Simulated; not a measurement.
Task: Each is relaxed and computed with PBE in a plane-wave PAW code. Which is the only one with a gap?
A. TiSi2, Fddd (Ti on 8b, Si on 16f)
B. NbP, I4_1md (Nb on 4a, P on 4a)
C. CoLi3Nb3O12Ti, P1 (Pearson symbol aP20), a LiNbO3 cell doped with Co and Ti
D. TiSi, I4_1md (Ti on 4a, Si on 4a)

Result: C, CoLi3Nb3O12Ti, P1 (Pearson symbol aP20). CoLi3Nb3O12Ti: gap 0.52 eV; NbP: metal; TiSi2: metal; TiSi: metal. Spin orders computed, not proven ground states: CoLi3Nb3O12Ti, P1 (Pearson symbol aP20) ferromagnetic. Constructed cells (a structure type filled with these elements, in neither database checked): TiSi, I4_1md (Ti on 4a, Si on 4a). Typed or built starts, not in the databases checked: CoLi3Nb3O12Ti, P1 (Pearson symbol aP20). All cells were relaxed under the symmetry of their starts (and spin orders); stability against distortions was not tested throughout. Rows with no word on spin ran without spin polarisation. No Hubbard U is applied. Spin–orbit coupling is left out wherever it is not named.

Potentials: the later of the program's two PAW sets.
